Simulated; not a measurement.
YTaN₃ started in space group R3c (No. 161; Y on 6a, Ta on 6a, N on 18b) at seven volumes, DFT-r²SCAN with PAW potentials, shape and atoms relaxed at each. One row is withheld.

```csv
V (Å³/atom),P (GPa)
11.642,?
12.025,11.16
12.409,5.53
12.793,0.00
13.177,-4.91
13.561,-9.07
13.944,-12.50
```

**Question.** The six shown rows stayed in R3c. Fit their pressures and predict the withheld one, as if R3c persisted there.

**Answer.** P = (3/2)B₀(x^(7/2) − x^(5/2))[1 + (3/4)(B′ − 4)(x − 1)] with x = (V₀/V)^(2/3). Least squares on the six rows gives V₀ = 12.790 Å³/atom, B₀ = 167 GPa, B′ = 3.00. At V = 11.642, x = 1.0647 and P = 18.04 GPa. The run itself gave 19.57 GPa, but at this volume the cell relaxed to the centrosymmetric space group R-3c (No. 167). The fit continues the polar R3c branch and doesn't describe that structure.

The start of the workflow was typed in or built on a structure type; neither database checked (COD, Materials Project) lists it. Whether it is the stable phase at ambient conditions was not checked. Symmetry was held in the r²SCAN relaxation; whether a distortion lowers the energy is not shown. No spin polarisation was allowed. Spin–orbit coupling is left out wherever it is not named.

Potentials: the earlier of the program's two PAW sets.
